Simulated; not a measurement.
An input:

Input:
```yaml
crystal:
  lattice:
    - [4.29368953, 0.0, 0.0]
    - [-2.146844765, 3.7184442089, 0.0]
    - [0.0, 0.0, 7.1051260557]
  atoms:
    - { symbol: Sr, position: [0.3333333333, 0.6666666667, 0.25] }
    - { symbol: Sr, position: [0.6666666667, 0.3333333333, 0.75] }
kpoints:
  mp_grid: { grid: [11, 11, 6] }
hamiltonian:
  xc: r2scan
  dispersion: d4
  pseudopotentials: { kind: paw }
scf:
  occupations: { method: gaussian, width: 0.1 }
relax:
  f_tol: 0.01
  max_steps: 60
  cell: { stress_tol: 0.004 }
output: { eigenvalues: true }
```

### Question
How many symmetry operations and irreducible k-points will the run report?

### Answer
24 operations, 64 of 726 k-points.

### Question
With a cutoff of 500 eV, how many plane waves at Γ?

### Answer
2875.

It took around 60 core-seconds (rough) on shared server cores.

Space group P6_3/mmc (hcp (Mg type)). The workflow started from a Materials Project entry (that database holds measured and hypothetical structures alike); the Crystallography Open Database files this formula in space group No. 194, but the cells were not matched. It is not the phase usual at ambient conditions (space group No. 225). Symmetry was held in the r²SCAN+D4 relaxation; whether a distortion lowers the energy is not shown. The pairwise dispersion correction was not fitted to metals.

Potentials: the later of the program's two PAW sets.

The program is a plane-wave DFT code.
